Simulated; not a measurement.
With the unnamed program at the PBE level (PAW), MgCN$_{2}$ in the trigonal phase (R-3m; Mg on 3a, C on 3b, N on 6c) relaxes to a = 3.305 Å, c = 14.201 Å. Mg has 6 nearest neighbours from 2.22 Å (octahedral); C has 2 nearest neighbours from 1.23 Å (linear). Its formation energy from the elements is -0.59 eV/atom, with no fitted shifts.

The Kohn–Sham gap is 3.77 eV (indirect). The valence maximum lies at T and the conduction minimum at L (3 equivalent valleys).

The workflow started from a Materials Project entry (that database holds measured and hypothetical structures alike); the Crystallography Open Database copy checked does not list it. Whether it is the stable phase at ambient conditions was not checked. The PBE relaxation kept the symmetry of its start; its stability against distortions is not shown here. The references are the lowest solids computed at this level, not always the standard phases (solids in place of the gases).

Potentials: the later of the program's two PAW sets.
